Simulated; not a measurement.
## Data sheet: HfSO (DFT)

HfSO:
```
HfSO
1.0
    5.68103     0.00000     0.00000
    0.00000     5.68103     0.00000
    0.00000     0.00000     5.68103
Hf S O
4 4 4
Cartesian
  3.86279   4.65876   1.02227
  4.65876   1.02227   3.86279
  1.02227   3.86279   4.65876
  1.81824   1.81824   1.81824
  5.21974   2.37923   0.46129
  3.30180   3.30180   3.30180
  2.37923   0.46129   5.21974
  0.46129   5.21974   2.37923
  2.29971   3.38132   0.54081
  0.54081   2.29971   3.38132
  5.14022   5.14022   5.14022
  3.38132   0.54081   2.29971
```

Space group P2_13 (No. 198); conventional cell a = b = c = 5.6810 Å, α = β = γ = 90.00°.

Method: r²SCAN in a plane-wave PAW code. The cell and atoms are relaxed at this level. Other levels are named where they apply.

Cell and energy:

Volume per atom: 15.28 Å³
Density: 8.21 g/cm³
Formation energy from the elements (no fitted shifts): -2.79 eV/atom

Electronic structure:

- Band gap: 3.29 eV (indirect)
- Valence-band maximum: at Γ
- Conduction-band minimum: on the Γ–R line, 80 % of the way from Γ (8 equivalent valleys)
- Smallest direct gap on the standard path: 4.00 eV
- Electron effective mass: 0.88, 0.97, 0.97 mₑ (principal values)
- HSE06 gap on the r²SCAN cell: 4.01 eV
- Gap with spin–orbit coupling: 3.18 eV

Mechanics:

- Bulk modulus (Birch–Murnaghan fit) = 151 GPa
- Pressure derivative B′ = 4.5
- Elastic constants (relaxed ions, GPa) = C11 = 236, C12 = 109, C44 = 65.8
- Mechanical stability = stable (all eigenvalues of C positive)
- Hill bulk and shear moduli = 151 and 64.9 GPa
- Young's modulus = 170 GPa
- Poisson's ratio = 0.31
- Debye temperature from the elastic constants = 377 K
- Piezoelectric stress constants (proper, relaxed ions, C/m²) = e14 = e25 = e36 = -0.62

Phonons:

Highest zone-centre frequency (without LO–TO term): 17.89 THz
Zone-centre stability: no imaginary mode at Γ
Dynamical stability on the path: stable (no imaginary branch)
Zero-point energy: 54.7 meV/atom
Vibrational entropy at 300 K: 23.1 J/(K·mol of atoms)

Charges:

- Bader charges = Hf +2.52, S -1.20, O -1.33 e

The first step of the workflow began from a Materials Project structure, measured or hypothetical; the Crystallography Open Database copy checked does not list it. Whether it is the stable phase at ambient conditions was not checked. Symmetry was held in the r²SCAN relaxation. The run is not spin-polarised. Signs of piezoelectric constants follow the polarity of the cell as given. The references are the lowest solids computed at this level, not always the standard phases (solids in place of the gases). Spin–orbit coupling is left out wherever it is not named.

Potentials: the earlier of the program's two PAW sets. The files were generated under PBE; for other functionals the program regenerates the frozen cores, and for LDA and PBEsol the local potential too.
